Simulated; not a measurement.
TePt (CsCl type, Pm-3m) at seven volumes, PBEsol in a plane-wave PAW code, scaled uniformly. One row is withheld.

```csv
V (Å³/atom),P (GPa)
17.755,17.79
18.341,10.81
18.926,?
19.511,0.00
20.097,-4.01
20.682,-7.31
21.267,-10.07
```

Q: Fit the shown pressures and predict the withheld one.

A: Third-order Birch–Murnaghan: P = (3/2)B₀(x^(7/2) − x^(5/2))[1 + (3/4)(B′ − 4)(x − 1)] with x = (V₀/V)^(2/3). Least squares on the six rows gives V₀ = 19.516 Å³/atom, B₀ = 147.0 GPa, B′ = 5.26. At V = 18.926, x = 1.0207 and P = 4.89 GPa. The run itself gave 4.92 GPa.

The start of the workflow was typed in or built on a structure type; neither database checked (COD, Materials Project) lists it. COD files the formula under space group No. 166, 194. Its standing as an ambient phase is unchecked. The PBEsol relaxation kept the symmetry of its start; its stability against distortions is not shown here. No spin polarisation was allowed. Spin–orbit coupling is left out wherever it is not named.

Potentials: the earlier of the program's two PAW sets. The files were generated under PBE; for other functionals the program regenerates the frozen cores, and for LDA and PBEsol the local potential too.
